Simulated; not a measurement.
**Calculated with an electronic-structure code: LaSF, vacancy hop by nudged elastic band**

The command:

```bash
dft run input.yaml --threads 4 --pin off --max-ram 8192MiB --backend cpu --events-out ev --progress --plain --runs-dir out
```

The input file (plane waves):

```yaml
crystal:
  lattice:
    - [8.02010012, 0.0, 0.0]
    - [0.0, 8.02010012, 0.0]
    - [0.0, 0.0, 6.91837365]
  atoms:
    - { symbol: F, position: [0.37494603, 0.12921658, 0.00393545] }
    - { symbol: F, position: [0.1222311, 0.37450073, -0.005731] }
    - { symbol: La, position: [0.12378414, 0.12560608, 0.2288774] }
    - { symbol: La, position: [0.37475866, 0.37432201, 0.76681703] }
    - { symbol: S, position: [0.12254462, 0.12532385, 0.6505091] }
    - { symbol: S, position: [0.37599631, 0.37852961, 0.35383848] }
    - { symbol: F, position: [0.37305489, 0.62134034, -0.00112599] }
    - { symbol: F, position: [0.12608819, 0.87479719, 0.00259578] }
    - { symbol: La, position: [0.12634598, 0.62410688, 0.22700576] }
    - { symbol: La, position: [0.37472802, 0.8739306, 0.77575572] }
    - { symbol: S, position: [0.12340161, 0.62135647, 0.65091002] }
    - { symbol: S, position: [0.37792082, 0.87313175, 0.35513893] }
    - { symbol: F, position: [0.87654876, 0.12383862, 0.00482804] }
    - { symbol: F, position: [0.62345697, 0.37844634, -0.00234676] }
    - { symbol: La, position: [0.62954974, 0.1260222, 0.23223692] }
    - { symbol: La, position: [0.87289233, 0.36994057, 0.77314415] }
    - { symbol: S, position: [0.62363035, 0.11691034, 0.64479719] }
    - { symbol: S, position: [0.87787862, 0.38086023, 0.35189709] }
    - { symbol: F, position: [0.87966575, 0.62538606, 0.00667305] }
    - { symbol: La, position: [0.62126864, 0.62382801, 0.23243895] }
    - { symbol: La, position: [0.87609937, 0.87550969, 0.76810227] }
    - { symbol: S, position: [0.62605622, 0.62044036, 0.64454044] }
    - { symbol: S, position: [0.87945105, 0.87085402, 0.35181738] }
kpoints:
  mp_grid: { grid: [2, 2, 2] }
magnetization:
  spin_polarized: false
scf:
  occupations: { method: cold, width: 0.15 }
hamiltonian:
  pseudopotentials: { kind: paw }
  xc: pbe
basis:
  ecutwfc: 420
neb:
  images: 3
  relax_end_points: true
  climbing: true
  f_tol: 0.05
  max_iterations: 40
  order_check: false
  final_atoms:
    - { symbol: F, position: [0.37494603, 0.12921658, 0.00393545] }
    - { symbol: F, position: [0.1222311, 0.37450073, -0.005731] }
    - { symbol: La, position: [0.12378414, 0.12560608, 0.2288774] }
    - { symbol: La, position: [0.37475866, 0.37432201, 0.76681703] }
    - { symbol: S, position: [0.12254462, 0.12532385, 0.6505091] }
    - { symbol: S, position: [0.37599631, 0.37852961, 0.35383848] }
    - { symbol: F, position: [0.37305489, 0.62134034, -0.00112599] }
    - { symbol: F, position: [0.12608819, 0.87479719, 0.00259578] }
    - { symbol: La, position: [0.12634598, 0.62410688, 0.22700576] }
    - { symbol: La, position: [0.37472802, 0.8739306, 0.77575572] }
    - { symbol: S, position: [0.12340161, 0.62135647, 0.65091002] }
    - { symbol: S, position: [0.37792082, 0.87313175, 0.35513893] }
    - { symbol: F, position: [0.62541806, -0.12533558, 0.00231383] }
    - { symbol: F, position: [0.62345697, 0.37844634, -0.00234676] }
    - { symbol: La, position: [0.62954974, 0.1260222, 0.23223692] }
    - { symbol: La, position: [0.87289233, 0.36994057, 0.77314415] }
    - { symbol: S, position: [0.62363035, 0.11691034, 0.64479719] }
    - { symbol: S, position: [0.87787862, 0.38086023, 0.35189709] }
    - { symbol: F, position: [0.87966575, 0.62538606, 0.00667305] }
    - { symbol: La, position: [0.62126864, 0.62382801, 0.23243895] }
    - { symbol: La, position: [0.87609937, 0.87550969, 0.76810227] }
    - { symbol: S, position: [0.62605622, 0.62044036, 0.64454044] }
    - { symbol: S, position: [0.87945105, 0.87085402, 0.35181738] }
```

Origin of the cell: a database entry, scaled a little.

The cell is 2×2×1 cells of LaSF with one F taken out; atom 13 (F) hops into the empty site, 2.84 Å away before the end points are relaxed. All atoms were shaken by about 0.02 Å first.

Output (shortened):

```
Warning: neb: disabling space-group detection — the band's intermediate images generally break the endpoint symmetry, so no spatial operation reduces the k-mesh or symmetrises the density, ex […]
Pseudopotentials: kind: paw
Pseudopotential: F, paw, valence charge 7, recommended cutoff 420 eV (normal), F.paw
Pseudopotential: La, paw, valence charge 11, recommended cutoff 420 eV (normal), La.paw
Pseudopotential: S, paw, valence charge 6, recommended cutoff 420 eV (normal), S.paw
Functional definition: PBE
  exchange = pbe_x(kappa = kappa, mu = beta*pi^2/3)
  correlation = pbe_c(beta = beta)
parallel-image band execution: 3 concurrent image workers
NEB image 0
Crystal: 23 atoms, lattice volume = 445.004 Å³
Basis set: ecut = 420 eV, 8735 PW (Γ), exchange–correlation on 108×108×96 points (8 copies of the dense FFT grid, shifted against one another)
[… 9 lines left out …]
Initial density: superposition of atomic densities (neutral atoms: chi_scale 0, normalization atom), corrected by the library's trained network
Functional: x = pbe(κ = 0.804, μ = 0.219515), c = pbe(β = 0.066725)
SCF iter   1: F=—  HF=-62924.878036 eV  Δρ=3.72e-3  dr2=7.24e-2
SCF iter   2: F=—  HF=-62924.880147 eV  S|Δr|=    0.00e0  Δρ=2.12e-3  dr2=2.43e-2
SCF iter   3: F=—  HF=-62924.882690 eV  S|Δr|=    0.00e0  Δρ=7.54e-4  dr2=1.93e-3
[… 2 lines left out …]
SCF iter   6: F=—  HF=-62924.882846 eV  S|Δr|=    0.00e0  Δρ=2.05e-5  dr2=1.79e-6  defer=4
SCF iter   7: F=—  HF=-62924.882847 eV  S|Δr|=    0.00e0  Δρ=8.51e-6  dr2=2.11e-7  defer=4
SCF iter   8: F=-62924.882847 eV  HF=-62924.882847 eV  S|Δr|=    0.00e0  Δρ=4.67e-6  dr2=5.99e-8
NEB iter   1: max|band force component| = 1.434e0 eV/Å  barrier→ = 1.1953 eV  barrier← = 1.1953 eV  Δτ_max = 0.1997 Å  (50 SCF iters)
NEB iter   2: max|band force component| = 1.739e0 eV/Å  barrier→ = 1.6470 eV  barrier← = 1.6470 eV  Δτ_max = 0.1001 Å  (37 SCF iters)
NEB iter   3: max|band force component| = 2.291e-1 eV/Å  barrier→ = 0.9171 eV  barrier← = 0.9171 eV  CI = image 2  Δτ_max = 0.0356 Å  (31 SCF iters)
NEB iter   4: max|band force component| = 7.464e-2 eV/Å  barrier→ = 0.8841 eV  barrier← = 0.8841 eV  CI = image 2  Δτ_max = 0.0096 Å  (25 SCF iters)
NEB iter   5: max|band force component| = 3.048e-2 eV/Å  barrier→ = 0.8806 eV  barrier← = 0.8806 eV  CI = image 2  Δτ_max = 0.0000 Å  (22 SCF iters)
--- NEB band (5 images, 5 band iterations, 165 SCF iterations, 71 more in tests of the images' electronic states and relaxations of end points) ---
  forward barrier  = 0.880617 eV
  backward barrier = 0.880641 eV
  lagrangian_above_aufbau_ev (what the smearing adds, to first order; not taken off the barriers): saddle image -0.014957 eV, end points -0.017657 and -0.017826 eV
  climbing image's point = of an order that was not read
  energies are F+E_penalty+E_count in eV, relative to image 0
  image     s (Å)  Δ vs image 0  max|band force component| (eV/Å)
      0    0.0000      0.000000                                 —
      1    0.7009      0.457577                          2.175e-2
  *   2    1.4018      0.880617                          3.048e-2
      3    2.1028      0.457308                          2.188e-2
      4    2.8040     -0.000024                                 —
```

The converged band:

```
image  path over all atoms (Å)  ΔF (eV)   F x      y  z (Å)
    0                     0.00    0.000  7.00   0.98   0.01
    1                     0.70    0.458  6.52   0.49   0.00
    2                     1.40    0.881  6.02  -0.01   0.00
    3                     2.10    0.457  5.52  -0.50   0.00
    4                     2.80    0.000  5.03  -0.99   0.00
```

Highest image (2), forces in eV/Å:

```xyz
23
Lattice="8.020 0.000 0.000 0.000 8.020 0.000 0.000 0.000 6.918" Properties=species:S:1:pos:R:3:forces:R:3 pbc="T T T" image=2
F     3.029    0.957    0.027   -0.011   -0.003   -0.003
F     0.947    2.944    0.005   -0.006   -0.006    0.000
La    1.063    0.974    1.682   -0.011   -0.025   -0.010
La    3.014    2.998    5.354    0.022   -0.022   -0.030
S     0.969    1.022    4.553   -0.003    0.005    0.003
S     2.969    3.043    2.446    0.005   -0.005   -0.002
F     3.068    5.065    0.005    0.006    0.006    0.000
F     0.986    7.052   -0.017    0.011    0.002    0.003
La    1.001    5.011    1.574   -0.022    0.022    0.030
La    2.952    7.035    5.246    0.011    0.025    0.010
S     1.046    4.966    4.482   -0.005    0.005    0.002
S     3.045    6.986    2.374    0.003   -0.005   -0.003
F     6.017   -0.006    0.005    0.000    0.000    0.000
F     5.055    2.983    0.026    0.002    0.011   -0.003
La    4.949    1.063    1.764   -0.008    0.008    0.024
La    6.997    3.060    5.246   -0.025   -0.011    0.010
S     4.997    1.015    4.540   -0.007    0.008   -0.025
S     7.046    2.966    2.374    0.005   -0.003   -0.003
F     6.980    5.026   -0.017   -0.003   -0.011    0.003
La    5.038    4.949    1.682    0.025    0.011   -0.010
La    7.086    6.946    5.163    0.008   -0.008   -0.024
S     4.989    5.042    4.553   -0.005    0.003    0.003
S     7.038    6.994    2.387    0.008   -0.007    0.025
```

Barrier of this path: 0.88 eV forwards, 0.88 eV backwards, after 5 band iterations.

Caveats: no moments, though an odd count or open d shells may carry them; no spin-orbit coupling, though heavy elements are present; the k mesh is coarse if the cell is a metal; a small cell with a neutral vacancy and no spin, whose shape can make like sites unlike; the cell is held at a rescaled volume, and strain moves barriers; the hop was drawn among near neighbours and need not be the easiest path; few images and a loose tolerance, and neither the top nor the ends were tested for their order.

Time: 2 min on 4 threads of AMD EPYC 9R45 96-Core Processor (Zen 5), with other jobs on the host, peak memory 2.5 GiB, from the program's own first density.
